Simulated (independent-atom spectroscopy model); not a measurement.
Model calculation of the angle-resolved photoelectron peak ratio of a uniform film on a substrate, with effective attenuation lengths from TPP-2M inelastic mean free paths (nominal band gaps) corrected for elastic scattering by the single-scattering albedo, Dirac-Hartree-Slater cross sections, magic-angle geometry in the dipole approximation. Angles are from the surface normal. Film NbN (8.31 g/cm³) on InP (4.81 g/cm³), photon energy 9251.7 eV, peaks Nb 2p3/2 (film) and In 2p3/2 (substrate).

Attenuation lengths: 7.14 nm for the film peak in the film, 5.87 nm for the substrate peak in the film and 8.48 nm in the substrate.

Question: The model is R = R∞·[1 − exp(−d/(L_f cos θ))]/exp(−d/(L_s cos θ)), with L_f and L_s the lengths of the film and substrate peaks in the film, and R∞ = 0.8846 the ratio of the two bulk signals. How thick is the film?

```csv
emission angle (°),film/substrate ratio
0,0.0930
10,0.0946
20,0.0994
30,0.109
40,0.124
45,0.135
50,0.151
55,0.171
```

Answer: d = 0.70 nm. At normal emission 1 − exp(−d/L_f) = 0.0933 and exp(−d/L_s) = 0.888, which gives R ≈ 0.0930.
